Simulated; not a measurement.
**Fe started on a C site in diamond, 64 atoms, charge +1**

The calculation used DFT, PBEsol, PAW, plane waves.

Input file:

```yaml
crystal:
  lattice:
    - [7.107606, 0.000000, 0.000000]
    - [0.000000, 7.107606, 0.000000]
    - [0.000000, 0.000000, 7.107606]
  atoms:
    - { symbol: C, position: [0.995369, 0.999217, 0.997790] }
    - { symbol: C, position: [0.999210, 0.000745, 0.506786] }
    - { symbol: C, position: [0.001244, 0.502034, 0.001524] }
    - { symbol: C, position: [0.998176, 0.503447, 0.503448] }
    - { symbol: C, position: [0.499500, 0.997903, 0.003183] }
    - { symbol: C, position: [0.500954, 0.999471, 0.498065] }
    - { symbol: C, position: [0.499789, 0.501018, 0.998891] }
    - { symbol: C, position: [0.123734, 0.126377, 0.125991] }
    - { symbol: C, position: [0.121099, 0.122272, 0.621793] }
    - { symbol: C, position: [0.128875, 0.619807, 0.125586] }
    - { symbol: C, position: [0.124321, 0.624911, 0.631102] }
    - { symbol: C, position: [0.622747, 0.123587, 0.126226] }
    - { symbol: C, position: [0.617759, 0.124985, 0.623614] }
    - { symbol: C, position: [0.624716, 0.615830, 0.125184] }
    - { symbol: C, position: [0.625236, 0.624645, 0.625396] }
    - { symbol: C, position: [0.255675, 0.249689, 0.001783] }
    - { symbol: C, position: [0.248385, 0.246505, 0.497787] }
    - { symbol: C, position: [0.255286, 0.752318, 0.000423] }
    - { symbol: C, position: [0.247191, 0.747168, 0.493704] }
    - { symbol: C, position: [0.751934, 0.254456, 0.001796] }
    - { symbol: C, position: [0.750351, 0.246263, 0.498736] }
    - { symbol: C, position: [0.751172, 0.756178, 0.999780] }
    - { symbol: C, position: [0.747613, 0.749014, 0.499126] }
    - { symbol: C, position: [0.370804, 0.376893, 0.123788] }
    - { symbol: C, position: [0.377876, 0.371537, 0.624926] }
    - { symbol: C, position: [0.377945, 0.881150, 0.126355] }
    - { symbol: C, position: [0.367211, 0.875147, 0.625301] }
    - { symbol: C, position: [0.878792, 0.373545, 0.124851] }
    - { symbol: C, position: [0.873635, 0.379779, 0.629777] }
    - { symbol: C, position: [0.871836, 0.869000, 0.125950] }
    - { symbol: C, position: [0.871138, 0.876319, 0.632320] }
    - { symbol: C, position: [0.252622, 0.002782, 0.251238] }
    - { symbol: C, position: [0.247816, 0.999116, 0.752568] }
    - { symbol: C, position: [0.251181, 0.501036, 0.252973] }
    - { symbol: C, position: [0.252561, 0.498106, 0.748006] }
    - { symbol: C, position: [0.752925, 0.999289, 0.253163] }
    - { symbol: C, position: [0.747355, 0.000753, 0.748567] }
    - { symbol: C, position: [0.747591, 0.496539, 0.248147] }
    - { symbol: C, position: [0.746420, 0.503789, 0.750742] }
    - { symbol: C, position: [0.376171, 0.130358, 0.376864] }
    - { symbol: C, position: [0.378472, 0.121746, 0.873639] }
    - { symbol: C, position: [0.373754, 0.626670, 0.371322] }
    - { symbol: C, position: [0.373448, 0.625789, 0.875773] }
    - { symbol: C, position: [0.874918, 0.122799, 0.372175] }
    - { symbol: C, position: [0.871199, 0.124920, 0.869614] }
    - { symbol: C, position: [0.880333, 0.626198, 0.376604] }
    - { symbol: C, position: [0.877761, 0.624654, 0.873495] }
    - { symbol: C, position: [0.000967, 0.244554, 0.249860] }
    - { symbol: C, position: [0.000186, 0.255227, 0.751280] }
    - { symbol: C, position: [0.001905, 0.749482, 0.252600] }
    - { symbol: C, position: [0.995545, 0.750056, 0.749628] }
    - { symbol: C, position: [0.506389, 0.248673, 0.249574] }
    - { symbol: C, position: [0.503629, 0.256856, 0.749874] }
    - { symbol: C, position: [0.498358, 0.744851, 0.242947] }
    - { symbol: C, position: [0.501005, 0.744359, 0.750177] }
    - { symbol: C, position: [0.124872, 0.371194, 0.366777] }
    - { symbol: C, position: [0.123497, 0.372930, 0.874713] }
    - { symbol: C, position: [0.119884, 0.874003, 0.377939] }
    - { symbol: C, position: [0.125750, 0.875343, 0.872713] }
    - { symbol: C, position: [0.629589, 0.375102, 0.377393] }
    - { symbol: C, position: [0.622366, 0.375803, 0.873510] }
    - { symbol: C, position: [0.632776, 0.872275, 0.373279] }
    - { symbol: C, position: [0.621551, 0.877935, 0.879460] }
    - { symbol: Fe, position: [0.497840, 0.498152, 0.497372], spin: 5 }
  symmetry: { detect: false }
kpoints:
  mp_grid: { grid: [1, 1, 1], shift: [0.25, 0.25, 0.25] }
hamiltonian:
  xc: pbesol
total_charge: 1
magnetization:
  spin_polarized: true
scf:
  occupations: { method: fermi_dirac, width: 0.01 }
relax:
  f_tol: 0.03
  max_steps: 80
  escape_saddle: false
  adjacent_minimum: "off"
output:
  forces: true
  eigenvalues: true
  populations: true
  charged_corrections: { epsilon: 5.7 }
```

Command:

```sh
dft run in.yaml --threads 2 --pin off --max-ram 20900MiB --runs-dir r --events-out ev --progress --plain --backend cuda --devices 0, --max-vram 18GiB
```

The program printed, less machine lines and repeats, with […] for rows cut from tables:

```
Pseudopotentials: kind: paw
Functional definition: PBEsol
  exchange = pbesol_x
  correlation = pbesol_c
Crystal: 64 atoms, lattice volume = 359.062 Å³
Basis set: ecut = 420 eV, 7075 PW (Γ), exchange–correlation on 96×96×96 points (8 copies of the dense FFT grid, shifted against one another)
Bands: 200, of which v1, the nominal top of the filled ones, is band 134 counted from 1 (133 counted from 0)
Symmetry: 1 space group operations
k-points: 1
Non-local potential: C, projectors of the file, l = 0: 2, l = 1: 2, l = 2: 1
Non-local potential: Fe, projectors of the file, l = 0: 3, l = 1: 2, l = 2: 3, l = 3: 1
[…]
Initial density: superposition of atomic densities (chi_scale 0.1, normalization cell, long waves kept (reshape's long-wave potential 0.31 eV rms))
Starting moments: Σ|m| = 5 μB on 1 of 64 sites
Initial wavefunctions: pseudopotential atomic-orbital guess
Functional: x = pbesol(κ = 0.804, μ = 0.12345679012345678), c = pbesol(β = 0.046)
SCF iter   1: F=—  HF=-19998.427344 eV  |F-HF|=—  |Δ(HF+E_count)|=         —  Δρ=8.61e-2 (↑7.29e-2 ↓8.61e-2)  dr2=6.67e1  dr2_m=3.30e0  M=1.419 μB ∫|m|=2.913 μB  β_m=0.30  ethr=3.10e-3  ⟨swp⟩=5.5  Hψ=1578  notcnv=0  defer=103
Mixer restart at iter 1: flushing history
[…]
spin=Collinear: Resta preconditioning applied to the charge; magnetization (m = ρ↑ − ρ↓) channel mixes plain (no charge-response kernel on spin).
SCF iter   2: F=—  HF=-19992.976986 eV  |F-HF|=—  |Δ(HF+E_count)|=    5.45e0  Δρ=6.59e-2 (↑5.67e-2 ↓6.59e-2)  dr2=3.22e1  dr2_m=3.46e0  M=1.000 μB ∫|m|=2.365 μB  β_m=0.65  ethr=3.10e-3  ⟨swp⟩=3.0  Hψ=647  notcnv=0  defer=114
[…]
spin=Collinear: Kerker preconditioning applied to the charge; magnetization (m = ρ↑ − ρ↓) channel mixes plain (no charge-response kernel on spin).
[…]
Mixer restart at iter 6: flushing history
[…]
SCF 1 converged in 14 iterations: F = -19990.800166 eV  dr2 = 3.29e-7
[…]
relax step   1: F+E_penalty+E_count = -19990.80016623 eV  Δ(F+E_penalty+E_count) = +0.000e0 eV  max|allowed force component| = 7.776e0 eV/Å  Δτ_max = 0.0000 Å  (14 SCF iters, dr2 threshold 2.25e-5 eV, accepted)
Initial density: handed on by an earlier stage of this run
Starting moments: Σ|m| = 5 μB on 1 of 64 sites; this step starts from the density that it was given
Initial wavefunctions: those handed on with the density
[…]
spin=Collinear: Kerker preconditioning applied to the charge; magnetization (m = ρ↑ − ρ↓) channel mixes plain (no charge-response kernel on spin).
[…]
relax step   2: F+E_penalty+E_count = -19995.40248408 eV  Δ(F+E_penalty+E_count) = -4.602e0 eV  max|allowed force component| = 3.574e0 eV/Å  Δτ_max = 0.0992 Å  (11 SCF iters, dr2 threshold 1.00e-4 eV, accepted)
[…]
spin=Collinear: Kerker preconditioning applied to the charge; magnetization (m = ρ↑ − ρ↓) channel mixes plain (no charge-response kernel on spin).
relax step   3: F+E_penalty+E_count = -19996.82056924 eV  Δ(F+E_penalty+E_count) = -1.418e0 eV  max|allowed force component| = 5.254e-1 eV/Å  Δτ_max = 0.1226 Å  (12 SCF iters, dr2 threshold 1.00e-4 eV, accepted)
[…]
spin=Collinear: Kerker preconditioning applied to the charge; magnetization (m = ρ↑ − ρ↓) channel mixes plain (no charge-response kernel on spin).
relax step   4: F+E_penalty+E_count = -19996.84003028 eV  Δ(F+E_penalty+E_count) = -1.946e-2 eV  max|allowed force component| = 1.565e-1 eV/Å  Δτ_max = 0.0128 Å  (11 SCF iters, dr2 threshold 1.73e-5 eV, accepted)
[…]
spin=Collinear: Kerker preconditioning applied to the charge; magnetization (m = ρ↑ − ρ↓) channel mixes plain (no charge-response kernel on spin).
relax step   5: F+E_penalty+E_count = -19996.84141369 eV  Δ(F+E_penalty+E_count) = -1.383e-3 eV  max|allowed force component| = 1.075e-1 eV/Å  Δτ_max = 0.0046 Å  (8 SCF iters, dr2 threshold 1.53e-6 eV, accepted)
[…]
spin=Collinear: Kerker preconditioning applied to the charge; magnetization (m = ρ↑ − ρ↓) channel mixes plain (no charge-response kernel on spin).
[…]
SCF 6 converged in 10 iterations: F = -19996.833147 eV  dr2 = 8.70e-7
  greatest PAW one-centre occupation: 1.003 electrons in one spin orbital (limit 2), on the Fe atom at site 63 (counted from 0), in its partial waves of l = 1
relax step   6: F+E_penalty+E_count = -19996.83314695 eV  Δ(F+E_penalty+E_count) = +8.267e-3 eV  max|allowed force component| = 1.965e-1 eV/Å  Δτ_max = 0.0280 Å  (10 SCF iters, dr2 threshold 1.03e-6 eV, rejected (line search))
[…]
preconditioner: auto → Kerker (q_TF=auto, 2.572 Å⁻¹)  [metal: Δε(μ)=0.001 eV  Ē_g=16.741 eV  σ=0.010 eV  W_gap=0.02  n_scr=92 (ndim 8)  ℏωp=31.5 eV  f_vac=0.000  D(μ)=49.97/eV (n_scr^D=750)]
spin=Collinear: Kerker preconditioning applied to the charge; magnetization (m = ρ↑ − ρ↓) channel mixes plain (no charge-response kernel on spin).
[…]
Mixer restart at iter 4: flushing history
[…]
Mixer restart at iter 6: flushing history
[…]
SCF iter  10: F=—  HF=-19996.842159 eV  |F-HF|=—  |Δ(HF+E_count)|=   1.19e-7  Δρ=2.33e-6 (↑1.23e-6 ↓2.33e-6)  dr2=5.92e-8  dr2_m=1.87e-9  M=1.000 μB ∫|m|=1.256 μB  β_m=0.97  ethr=5.40e-11  ⟨swp⟩=2.5  Hψ=682  notcnv=0  defer=114
SCF iter  11: F=-19996.842159 eV  HF=-19996.842159 eV  |F-HF|=6.84e-8  |Δ(HF+E_count)|=   2.11e-8  Δρ=4.71e-6 (↑1.32e-6 ↓4.71e-6)  dr2=8.06e-8  dr2_m=1.54e-8  M=1.000 μB ∫|m|=1.256 μB  ethr=2.22e-11  ⟨swp⟩=9.0  Hψ=1934  notcnv=0
SCF 7 converged in 11 iterations: F = -19996.842159 eV  dr2 = 8.06e-8
relax step   7: F+E_penalty+E_count = -19996.84215905 eV  Δ(F+E_penalty+E_count) = -7.454e-4 eV  max|allowed force component| = 1.951e-2 eV/Å  Δτ_max = 0.0081 Å  (11 SCF iters, accepted)
SCF converged after 11 iterations
Magnetization: 1.0000 μB (134.0000 up, 133.0000 down)
Absolute magnetization: 1.2570 μB (∫|ρ↑−ρ↓|, with the PAW one-centre terms)
Spin contamination: 0.0128 ħ² per cell (⟨S²⟩ above its minimum at these occupations)
Per-site moments (μB) at R_I (Å): [(-8.632898476715295e-7, 0.6344713801973315), (0.0021338028760208797, 0.6279867833150922), (0.002212979691343244, 0.628080812727577), (0.00011534063910937907, 0.6323303613356062), (0.002037720594697905, 0.6279006036688638), (0.00011413791975287447, 0.6321963178676209), (0.00011465020555718099, 0.6322320167314065), (-0.00035314156284148605, 0.631978449972919), (0.0
Free energy (F): -19996.842159 eV
Harris-Foulkes:  -19996.842159 eV  (|F-HF|=6.84e-8)
Internal energy: -19996.828301 eV  (E = F + TS)
E sigma→0 (E₀):  -19996.835230 eV
Entropy (-TS):   -0.013858 eV (-0.217 meV/atom)
Fermi energy:    13.757517 eV
--- Per-component energies (eV) ---
  E_band       = 905.214752
  E_kinetic    = 6180.042033
  E_local      = -6928.650272  (includes V_loc(G=0)·N_el)
  E_nonlocal   = 1907.619238
  E_hartree    = 2214.228167
  E_xc         = -3166.964583
  E_vxc        = -3949.321685  (∫ρ·V_xc dr)
  E_paw        = -7345.703697  (= ΣΔE_a)
  E_vpaw       = -732.949226  (= ΣTr[D̂ρ^β])
  E_aug_tail   = 0.001202  (compensation charges beyond the density's cutoff)
  E_ewald      = -12858.908921
  E_core_change = 1.508534  (= ΣΔE_core)
  E_smearing   = -0.013858  (= −TS)
  E_closure    = -0.000000  (closes the sum)
  E_deformation_potential = 22.367352  (in the stress; not in F)
  Σ components = -19996.842159   (vs F -19996.842159, Δ=0.00e0)
--- Forces (eV/Å), atoms counted from 1 ---
  atom   1  C      0.00345898     0.00368325     0.00140654
  atom   2  C      0.00069029     0.00218705    -0.00012569
  atom   3  C      0.00315491     0.00114612     0.00137403
  atom   4  C      0.00256685    -0.00323539    -0.00034235
  atom   5  C      0.00565662     0.00468055     0.00128885
  atom   6  C      0.00268963    -0.00121033     0.00027863
  atom   7  C      0.00283662    -0.00123672    -0.00182534
  atom   8  C     -0.00340175    -0.00398766    -0.00525485
  atom   9  C     -0.00044108     0.00315753     0.00400992
  atom  10  C     -0.00197394     0.00043469    -0.00007779
  atom  11  C     -0.00093582    -0.00206553    -0.00425689
  atom  12  C      0.00471203     0.00440319     0.00293131
  atom  13  C      0.00132618     0.00285145    -0.00274867
  atom  14  C     -0.00052918     0.00026521    -0.00162431
  atom  15  C      0.01950991    -0.00281823     0.00961534
  atom  16  C     -0.00036152     0.00295935     0.00067110
  atom  17  C      0.00068580    -0.00376040     0.00375027
  atom  18  C     -0.00266778    -0.00070429     0.00033405
  atom  19  C     -0.00417064     0.00108087     0.00603083
  atom  20  C     -0.00074189    -0.00237394     0.00542429
  atom  21  C      0.01134281    -0.00992758    -0.00297228
  atom  22  C     -0.00502860    -0.00372664    -0.00142257
[…]
  atom  44  C     -0.00686359     0.00385576     0.00482752
  atom  45  C     -0.00294122    -0.00043223    -0.00092292
  atom  46  C     -0.00801785    -0.00316557     0.00127616
  atom  47  C     -0.00208575    -0.00496822     0.00365932
  atom  48  C      0.00272301     0.00496138     0.00037477
  atom  49  C      0.00556159     0.00145829     0.00011790
  atom  50  C      0.00150091     0.00027912    -0.00005883
  atom  51  C      0.00195834     0.00073678    -0.00317494
  atom  52  C     -0.00098183    -0.00147536    -0.00320524
  atom  53  C      0.00198763    -0.00869398     0.00674129
  atom  54  C      0.00611642     0.00451568    -0.00429345
  atom  55  C     -0.00448704    -0.00072961    -0.00473725
  atom  56  C     -0.00454802    -0.00062444     0.00306368
  atom  57  C     -0.00127320     0.00131875    -0.00263664
  atom  58  C      0.00013668     0.00192960    -0.00185069
  atom  59  C     -0.00343471    -0.00142148     0.00313620
  atom  60  C     -0.00869828     0.00801684     0.00772328
  atom  61  C     -0.00364513     0.00163501    -0.00093783
  atom  62  C     -0.00544181    -0.00017171     0.00402521
  atom  63  C      0.00178608     0.00043216     0.00052188
  atom  64  Fe    -0.00823810     0.01927282     0.01058114
  max |Σ_I F_I| component: 2.68e-5 eV/Å
--- Charged-cell corrections in eV (Makov–Payne, q = +1.000 e, ε = 5.700) ---
  F (periodic)     = -19996.842159  (uncorrected; the corrections below are reported, never added to it)
  E_corr1          = +0.504230  (monopole, q²α_M/2εL)
  F Makov-Payne    = -19996.337929  (F + E_corr1; no measured alignment; for a localised charge, not one spread in a band: unchecked)
--- Band table (eV) ---
  k-point 0 ↑: bands = ["-73.2899", "-39.6852", "-39.5828", "-39.5645", "-7.3371", "-6.2631", "-6.2625", "-6.0226", "-5.1303", "-5.1297", "-4.8733", "-4.0082", "-4.0076", "-3.9802", "-3.7155", "-2.9910", "-2.9901", "-2.9398", "-2.8054", "-2.8053", "-2.4766", "-2.0034", "-2.0032", "-1.7635", "-1.0372", "-1.0368", "-0.8587", "-0.7087", "-0.7084", "-0.3813", "-0.0281", "-0.0271", "0.0087", "0.0776",  …
  k-point 0 ↓: bands = ["-72.2668", "-38.6241", "-38.6207", "-38.5995", "-7.3344", "-6.2611", "-6.2605", "-6.0181", "-5.1282", "-5.1276", "-4.8670", "-4.0058", "-4.0051", "-3.9760", "-3.7121", "-2.9885", "-2.9875", "-2.9393", "-2.8003", "-2.8001", "-2.4724", "-1.9997", "-1.9996", "-1.7574", "-1.0351", "-1.0346", "-0.8543", "-0.7039", "-0.7036", "-0.3775", "-0.0244", "-0.0233", "0.0094", "0.0830",  …
--- Relaxed structure (7 steps of the walk, 6 accepted, 0 SCFs on fresh bases) ---
  F+E_penalty+E_count = -19996.84215905 eV   max|allowed force component| = 1.951e-2 eV/Å
  atoms:
    - { symbol: C, position: [0.9997845248755859, 0.9996668389199782, 1.0000224775102573] }
    - { symbol: C, position: [0.9995380243526316, -0.0006065524574793519, 0.5005543049516646] }
    - { symbol: C, position: [-0.00045773620660700286, 0.5002021308917682, -0.00023909089667331626] }
    - { symbol: C, position: [0.9998937995347699, 0.4998227500520975, 0.5001565700721681] }
    - { symbol: C, position: [0.5003025633893428, 0.9993760360277375, -0.00025591534670601427] }
    - { symbol: C, position: [0.49989535856828404, 0.9997976737108103, 0.5001501236076072] }
    - { symbol: C, position: [0.4998953625338453, 0.49981561725989443, 1.000144676832002] }
    - { symbol: C, position: [0.12514599781858615, 0.12502915074085463, 0.12538508862557035] }
    - { symbol: C, position: [0.12272808827296776, 0.12260484492888447, 0.6255324350828595] }
    - { symbol: C, position: [0.12276608623079809, 0.6251949153521865, 0.1229922044942461] }
    - { symbol: C, position: [0.12414516004396817, 0.6249519086816999, 0.6252877492448509] }
    - { symbol: C, position: [0.6253019393265941, 0.12254856446295045, 0.12290606034871455] }
    - { symbol: C, position: [0.6250112768545056, 0.12403509195418666, 0.6252794592980251] }
    - { symbol: C, position: [0.6250179666000564, 0.6249396641787124, 0.12439120713628748] }
    - { symbol: C, position: [0.6380662477189453, 0.6381182817553821, 0.6383841639636815] }
    - { symbol: C, position: [0.24952418290830278, 0.24939686864381697, 0.0007610292312014745] }
    - { symbol: C, position: [0.24639999120915454, 0.24630855051743278, 0.5007990562822247] }
    - { symbol: C, position: [0.24936788057671702, 0.7500403463147575, -0.0003642120170698535] }
    - { symbol: C, position: [0.24682817423207817, 0.7532828767120247, 0.5005845310365303] }
    - { symbol: C, position: [0.7501517103856613, 0.24924305862980156, -0.0004126004936497816] }
    - { symbol: C, position: [0.75336776459081, 0.2467022927140067, 0.500567375474657] }
    - { symbol: C, position: [0.7500226912140205, 0.7499146299279691, 1.0001025324837276] }
    - { symbol: C, position: [0.7525624921304085, 0.7525061975528722, 0.5006095737598653] }
    - { symbol: C, position: [0.3752835003588361, 0.37516647845169393, 0.12438257933504192] }
    - { symbol: C, position: [0.3582058860159574, 0.3581543958478226, 0.644092746060287] }
    - { symbol: C, position: [0.374337468726519, 0.877403873232085, 0.12288606194530378] }
    - { symbol: C, position: [0.3751977067046771, 0.8759526319374723, 0.6256009863391181] }
    - { symbol: C, position: [0.8775413197975926, 0.37421557058065485, 0.12285970210228923] }
    - { symbol: C, position: [0.8760380377117875, 0.37513424748666035, 0.6255958074489821] }
    - { symbol: C, position: [0.8749174344814846, 0.8747759709416787, 0.1250871160077249] }
    - { symbol: C, position: [0.8764821457512023, 0.8763898438316136, 0.6254765547656435] }
    - { symbol: C, position: [0.24951855125803685, 0.00041334722953092497, 0.24975410802701606] }
    - { symbol: C, position: [0.2493513822410021, 0.999263917518223, 0.750391424197456] }
    - { symbol: C, position: [0.2464534317375167, 0.5004403737433591, 0.24670935151726683] }
    - { symbol: C, position: [0.24682035918606182, 0.5002663661616614, 0.7535985299501996] }
    - { symbol: C, position: [0.7501618901015285, 0.9992367112025067, 0.2495935115614422] }
    - { symbol: C, position: [0.7500104316079219, -0.0002365884094467442, 0.7502419517928764] }
    - { symbol: C, position: [0.7533517730478838, 0.500251419293936, 0.24705171340381002] }
    - { symbol: C, position: [0.7525437198021876, 0.5002569439341722, 0.7528135578331211] }
    - { symbol: C, position: [0.3752862426960782, 0.12403544868284688, 0.37551917726932604] }
    - { symbol: C, position: [0.37433658000723374, 0.1225062576370075, 0.8777526594324556] }
    - { symbol: C, position: [0.35830570605002376, 0.6437143708148103, 0.3585893622928147] }
    - { symbol: C, position: [0.37521710420644144, 0.6252748478211098, 0.876291203341559] }
    - { symbol: C, position: [0.8775440424404524, 0.12248978205574503, 0.37455483063725886] }
    - { symbol: C, position: [0.8749160533184157, 0.12474570365130722, 0.8751329247251038] }
    - { symbol: C, position: [0.8760521187441968, 0.6252611990033153, 0.3754783203172691] }
    - { symbol: C, position: [0.8764873824539594, 0.6251410013869598, 0.8767173438291308] }
    - { symbol: C, position: [0.0005334855793864492, 0.24939376355874437, 0.24975732494916866] }
    - { symbol: C, position: [-0.0006323637094756632, 0.24924267544537004, 0.7503676975253355] }
    - { symbol: C, position: [-0.0006069811164197613, 0.7500194969478216, 0.24959814005518968] }
    - { symbol: C, position: [0.9998511505627812, 0.7499115667858893, 0.7502642627193707] }
    - { symbol: C, position: [0.5005883048934855, 0.24622061585010274, 0.2465732512487722] }
    - { symbol: C, position: [0.5003091387286613, 0.24672633002883865, 0.7536284229267644] }
    - { symbol: C, position: [0.500313259560651, 0.7532857810325546, 0.24707584251423712] }
    - { symbol: C, position: [0.5003593910453598, 0.7525002523806252, 0.7528371254033777] }
    - { symbol: C, position: [0.12416928442398495, 0.37517440566420285, 0.37552333972901897] }
    - { symbol: C, position: [0.1226524254274254, 0.3742191248283259, 0.8777369421156629] }
    - { symbol: C, position: [0.12265351810367053, 0.8773767592198437, 0.37457850756051664] }
    - { symbol: C, position: [0.12486153893207115, 0.8747981166417214, 0.8751460733260877] }
    - { symbol: C, position: [0.6439182051048702, 0.3579362936679047, 0.35827478320929096] }
    - { symbol: C, position: [0.6253544255375258, 0.37512488574890424, 0.8762853740627882] }
    - { symbol: C, position: [0.6253706915453752, 0.8759455746091712, 0.37545600998195544] }
    - { symbol: C, position: [0.6252176985017048, 0.8763815711257965, 0.8767230137377862] }
    - { symbol: Fe, position: [0.49567601127051913, 0.4951459349551136, 0.49563156412014103] }
--- Löwdin populations: 64 sites ---
  site symbol       q [e]    m [muB]
     0      C      3.9770     0.0001
     1      C      3.9740     0.0035
[…]
    62      C      3.9681     0.0020
    63     Fe     15.3532     0.9783
  spilling = 0.003259 (of n_electrons = 267.000000)
```

Absolute energies hang on the potentials; compare differences alone.

One k point and one spin start were run, so the state needn't be the lowest, and an added charge can sit in a band of the host.

Time: 20 s of wall time on one NVIDIA H100 with 2 processor threads, on a host shared with other runs; peak host memory 1.3 GiB.
